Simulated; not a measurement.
K₂PtC₂:
```xyz
5
Lattice="5.0978 0.0000 0.0000 -2.5489 4.4148 0.0000 0.0000 0.0000 5.1909" Properties=species:S:1:pos:R:3 pbc="T T T"
K      0.0000     2.9432     4.0206
K      2.5489     1.4716     1.1703
Pt     0.0000     0.0000     2.5954
C      0.0000     0.0000     4.5541
C      0.0000     0.0000     0.6367
```

Relaxed with PBEsol. Independent-particle spectrum: no excitons, no local fields, no scissors shift; 0.1 eV broadening; ε₁ of the summed bands alone.

**Question.** Tabulate the dielectric function from plane-wave PAW PBEsol.

**Answer.** 

```tsv
E (eV)	ε₁ xx	ε₂ xx	ε₁ zz	ε₂ zz
0.0	4.21	0.00	18.17	0.00
0.4	4.24	0.00	19.40	0.00
0.8	4.36	0.00	26.31	0.13
1.2	4.51	0.14	28.09	27.96
1.6	4.66	0.18	4.17	19.55
2.0	5.06	0.22	11.51	19.43
2.4	5.99	0.75	-14.28	18.31
2.8	6.12	2.17	-8.66	5.95
3.2	5.78	2.71	-4.93	2.72
3.6	6.56	6.39	-2.49	1.38
4.0	0.33	5.25	-0.76	0.80
4.4	1.10	2.82	0.83	0.64
4.8	1.29	2.21	1.94	1.38
5.2	1.75	1.70	3.76	2.04
5.6	2.08	1.80	2.25	3.81
6.0	1.74	1.98	-0.79	3.86
6.4	1.78	1.40	-0.32	1.91
6.8	2.28	1.52	0.56	1.23
7.2	2.56	2.32	1.27	1.05
7.6	1.75	2.51	2.48	1.05
8.0	1.71	1.92	2.06	3.96
8.4	1.04	2.14	-0.21	3.77
8.8	1.54	1.62	0.28	2.18
9.2	1.81	2.04	0.26	1.90
9.6	1.48	2.69	0.66	1.56
10.0	0.47	2.15	1.38	1.45
10.4	0.86	1.76	0.53	2.69
10.8	0.68	1.85	-0.01	1.69
11.2	0.54	1.51	0.20	2.17
11.6	0.73	1.60	0.09	1.48
12.0	0.34	1.32	0.30	1.10
```

**Question.** From ε at 2.4 eV (xx: 5.99 + 0.75i), find n, k, the normal reflectivity and the absorption coefficient.

**Answer.** n = 2.45, k = 0.153, R = 18 %, α = 2kE/ħc = 37000 cm⁻¹.

With all bands, ε∞ without local fields is 4.35 (xx = yy), 18.3 (zz).

Space group P-3m1. The workflow started from a Materials Project entry (that database holds measured and hypothetical structures alike); the Crystallography Open Database copy checked does not list it. Whether it is the stable phase at ambient conditions was not checked. The cell was relaxed with PBEsol under the symmetry of its start; whether a distortion lowers the energy is not shown. The run is not spin-polarised. Spin–orbit coupling is left out wherever it is not named.

Potentials: the later of the program's two PAW sets.
